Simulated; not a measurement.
The relaxed structure here is a generated cell of BePd: the first start was made by placing the elements on the sites of a structure type, and the end was not matched to a known phase here, so it may be hypothetical.

A relaxed structure of BePd. Space group Cmcm (No. 63), AFLOW prototype AB_oC8_63_c_c (B33, as in CrB). The numbers are results of PBE (plane waves to 420 eV, PAW, scalar-relativistic), not measurements.

Space group Cmcm (No. 63); a = 2.898 Å, b = 8.556 Å, c = 3.683 Å, α = β = γ = 90.00°

```json
[
 {"atom": "Be", "site": "4c", "symmetry": "m2m", "x": "0.0000", "y": "0.0810", "z": "0.2500"},
 {"atom": "Pd", "site": "4c", "symmetry": "m2m", "x": "0.0000", "y": "0.3572", "z": "0.2500"}
]
```
(The calculation used a cell of 4 atoms; values per cell refer to that cell.)

```json
{
 "volume_per_atom": "11.42 Å³",
 "band_gap": "no gap (metallic)",
 "Density of states at the Fermi level": "about 0.33 states/eV/atom (0.05 eV Fermi–Dirac broadening, 17×17×13 k-mesh)",
 "shortest_distances": "Be–Be 2.30 Å; Be–Pd 2.36 Å; Pd–Pd 2.90 Å",
 "k-mesh": "17×17×13"
}
```

No spin polarisation in the result.

The run could not lose the symmetry of its start, so the end can be a saddle point.

It was reached from a disturbed copy of a R-3m (No. 166) cell, against which it lies -0.22 eV/atom.
